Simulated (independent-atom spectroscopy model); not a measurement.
k-ratios are calculated against notional pure-element standards by Monte Carlo with 8000 tracks; absorption is included, secondary fluorescence is not, and H to Be give no line.

Question: At 10 keV and take-off angle 40° a compound of density 7.793 g/cm³ gives the k-ratios Pr Lα 0.308, Si Kα 0.139, Rh Lα 0.479. It holds only these elements. What is its simplest formula?

Answer: The composition follows by iterating the matrix correction: PrSi₂Rh₂, with mass fractions Pr 35.0 %, Si 13.9 %, Rh 51.1 %. The matrix corrections, mass fraction over k-ratio, are Pr 1.14, Si 1.00, Rh 1.07; the escaping fractions of the generated X-rays are Pr 0.96, Si 0.75, Rh 0.89.

Run: 0.51 s of CPU time on 1 thread of Intel(R) Xeon(R) Processor @ 2.60GHz (shared host), peak memory 0.87 GiB. The time includes the standards where they had not yet been cached.
